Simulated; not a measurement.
Si$_{2}$N$_{2}$O:
Space group Cmc2₁ (No. 36); a = 8.921 Å, b = 5.517 Å, c = 4.865 Å, α = 90.00°, β = 90.00°, γ = 90.00°

| atom | site | symmetry | x | y | z |
|---|---|---|---|---|---|
| Si | 8b | 1 | 0.1766 | 0.1509 | 0.2289 |
| N | 8b | 1 | 0.2819 | 0.3760 | 0.3837 |
| O | 4a | m.. | 0.0000 | 0.2123 | 0.2820 |
(The calculation used a cell of 10 atoms; values per cell refer to that cell.)

Relaxed at zero pressure with DFT-PBEsol with PAW potentials.

Q: The volume is lowered by 3 % and shape and atoms relax at that volume. What pressure results, and how do the axes share the change?

A: 3.5 GPa; a -0.8 %, b -1.3 %, c -0.9 %; the energy rises by 4 meV/atom.

Q: The gap sampled on the k-mesh is 4.94 eV before. And after?

A: 5.19 eV.

Q: Give the new structure.

A: 
Space group Cmc2₁ (No. 36); a = 8.8478 Å, b = 5.4464 Å, c = 4.8203 Å, α = β = γ = 90.00°

| atom | site | symmetry | x | y | z |
|---|---|---|---|---|---|
| Si | 8b | 1 | 0.1749 | 0.1542 | 0.2283 |
| N | 8b | 1 | 0.2877 | 0.3740 | 0.3800 |
| O | 4a | m.. | 0.0000 | 0.2287 | 0.2906 |

The phase is kept; no other phase was compared at this pressure.

Space group Cmc2_1. The first step of the workflow began from a Materials Project structure, measured or hypothetical; the Crystallography Open Database files this formula in space group No. 36, but the cells were not matched. Whether it is the stable phase at ambient conditions was not checked. The cell was relaxed with PBEsol under the symmetry of its start; its stability against distortions is not shown here.

Potentials: the earlier of the program's two PAW sets. The files were generated under PBE; for other functionals the program regenerates the frozen cores, and for LDA and PBEsol the local potential too.
